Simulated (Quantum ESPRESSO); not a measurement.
pw.x input (Quantum ESPRESSO 7.5; PBE, PseudoDojo standard norm-conserving files, scalar-relativistic):

```
&CONTROL
  calculation = 'scf'
  pseudo_dir = './pseudo'
  outdir = './out'
  tprnfor = .true.
  tstress = .true.
/
&SYSTEM
  ibrav = 0
  nat = 8
  ntyp = 3
  ecutwfc = 84.0
  ecutrho = 336.0
  occupations = 'smearing'
  smearing = 'fd'
  degauss = 0.002
  nbnd = 25
/
&ELECTRONS
  conv_thr = 8e-10
/
ATOMIC_SPECIES
N 14.0070 N.upf
Al 26.9815 Al.upf
Ga 69.7230 Ga.upf
CELL_PARAMETERS angstrom
  4.407138005000   0.000000000000   0.000000000000
  0.000000000000   4.407138005000   0.000000000000
  0.000000000000   0.000000000000   4.407138005000
ATOMIC_POSITIONS crystal
N   0.744674012200   0.744674012200   0.255325987800
N   0.744674012200   0.255325987800   0.744674012200
N   0.255325987800   0.255325987800   0.255325987800
N   0.255325987800   0.744674012200   0.744674012200
Al   0.500000000000   0.500000000000   0.000000000000
Al   0.000000000000   0.500000000000   0.500000000000
Al   0.500000000000   0.000000000000   0.500000000000
Ga   0.000000000000   0.000000000000   0.000000000000
K_POINTS automatic
6 6 6 0 0 0
```

End of the output:

```
     total energy              =    -250.51431554 Ry
     estimated scf accuracy    <       0.00002263 Ry
     total energy              =    -250.51431931 Ry
     estimated scf accuracy    <       0.00000023 Ry
     total energy              =    -250.51431947 Ry
     estimated scf accuracy    <          1.5E-09 Ry
[...]
     the Fermi energy is    10.1184 ev
!    total energy              =    -250.51431948 Ry
     estimated scf accuracy    <          2.7E-11 Ry
     smearing contrib. (-TS)   =       0.00000000 Ry
     internal energy E=F+TS    =    -250.51431948 Ry
     The total energy is F=E-TS. E is the sum of the following terms:
     one-electron contribution =     -88.31428100 Ry
     hartree contribution      =      76.28033209 Ry
     xc contribution           =     -73.61216336 Ry
     ewald contribution        =    -164.86820721 Ry
     convergence has been achieved in  11 iterations
     Forces acting on atoms (cartesian axes, Ry/au):
     atom    1 type  1   force =    -0.00306521   -0.00306521    0.00306521
     atom    2 type  1   force =    -0.00306521    0.00306521   -0.00306521
     atom    3 type  1   force =     0.00306521    0.00306521    0.00306521
     atom    4 type  1   force =     0.00306521   -0.00306521   -0.00306521
     atom    5 type  2   force =     0.00000000    0.00000000    0.00000000
     atom    6 type  2   force =     0.00000000    0.00000000    0.00000000
     atom    7 type  2   force =     0.00000000    0.00000000    0.00000000
     atom    8 type  3   force =     0.00000000    0.00000000    0.00000000
     Total force =     0.010618     Total SCF correction =     0.000001
     Computing stress (Cartesian axis) and pressure
          total   stress  (Ry/bohr**3)                   (kbar)     P=       39.97
   0.00027173   0.00000000   0.00000000           39.97        0.00        0.00
   0.00000000   0.00027173   0.00000000            0.00       39.97        0.00
   0.00000000   0.00000000   0.00027173            0.00        0.00       39.97
```
In a gapped system the printed Fermi energy is only some level inside the gap.

Spin-orbit coupling is not included.

Geometry relaxed with PBEsol.
